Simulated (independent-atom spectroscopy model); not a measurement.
# Electron backscattering and penetration of BaZn₂Cu₂As₃

Material: BaZn₂Cu₂As₃, density 6.296 g/cm³ (from a DFT-relaxed cell). Monte Carlo simulation with 6000 electron tracks, free-atom Dirac elastic cross sections and the Joy-Luo stopping power; no straggling, secondaries or channelling.

Beam tilt 70° from the normal.

| beam (keV) | backscatter coefficient | mean exit energy / beam energy | depth holding 99 % of tracks (nm) | median deposition depth (nm) | radius holding 90 % of exits (nm) |
| --- | --- | --- | --- | --- | --- |
| 3 | 0.57 | 0.78 | 64 | 14 | 39 |
| 5 | 0.60 | 0.79 | 140 | 32 | 88 |
| 25 | 0.61 | 0.84 | 1900 | 490 | 1100 |

Run: 0.74 s of CPU time on 1 thread of Intel(R) Xeon(R) Processor @ 2.60GHz (shared host), peak memory 0.87 GiB.
